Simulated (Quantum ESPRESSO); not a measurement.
Quadrupole interaction in Cs3RbI4 (changed cell)

```yaml
crystal:
  lattice:
    - [7.70999, 0.00000, 0.00000]
    - [0.00000, 7.70999, 0.00000]
    - [0.00000, 0.00000, 7.70999]
  atoms:
    - { symbol: Rb, position: [0.00000, 0.00000, 0.00000] }
    - { symbol: I, position: [0.50000, 0.00000, 0.00000] }
    - { symbol: Cs, position: [0.00000, 0.50000, 0.50000] }
    - { symbol: I, position: [0.50000, 0.50000, 0.50000] }
    - { symbol: Cs, position: [0.50000, 0.00000, 0.50000] }
    - { symbol: I, position: [0.00000, 0.00000, 0.50000] }
    - { symbol: Cs, position: [0.50000, 0.50000, 0.00000] }
    - { symbol: I, position: [0.00000, 0.50000, 0.00000] }
```
The cell was made here from a computed Materials Project entry: one of 4 Cs replaced by Rb, cell and atoms relaxed (PBE without dispersion, pw.x of a modified build of Quantum ESPRESSO, symmetry kept). The parent is CsI in Fm-3m; whether this form has been observed was not checked. The swapped cell is a model, not a known phase. Stability against distortions was not tested.

Computed: field gradients by PBE PAW (JTH datasets; density from pw.x of Quantum ESPRESSO, gradients reconstructed from it by a script), 20 Ha, k-mesh 3×3×3 through Γ.

| site | site symmetry | Vzz (10²¹ V/m²) | η_Q | ∣C_Q∣ (MHz) |
|---|---|---|---|---|
| Rb (atom 1) | m-3m | 0 | – | 0 (⁸⁵Rb) |
| I1 (atoms 2, 6, 8) | 4/mmm | 3.33 | 0.00 | 56.1 (¹²⁷I) |
| Cs (atoms 3, 5, 7) | 4/mmm | under 0.2 | – | under 0.016 (¹³³Cs) |
| I2 (atom 4) | m-3m | 0 | – | 0 (¹²⁷I) |

Quadrupole moments taken as inputs (sizes, barn, from the tables of PySCF and pymatgen): ⁸⁵Rb 0.276, ¹²⁷I 0.696, ¹³³Cs 0.00343.

Principal values are ordered |Vxx| ≤ |Vyy| ≤ |Vzz|, η = (Vxx − Vyy)/Vzz, and C_Q = eQVzz/h is given by its size. Cores are frozen. I had no test against all-electron runs. Spin–orbit coupling is left out, a limit on I. The structure is static (0 K, no zero-point motion).
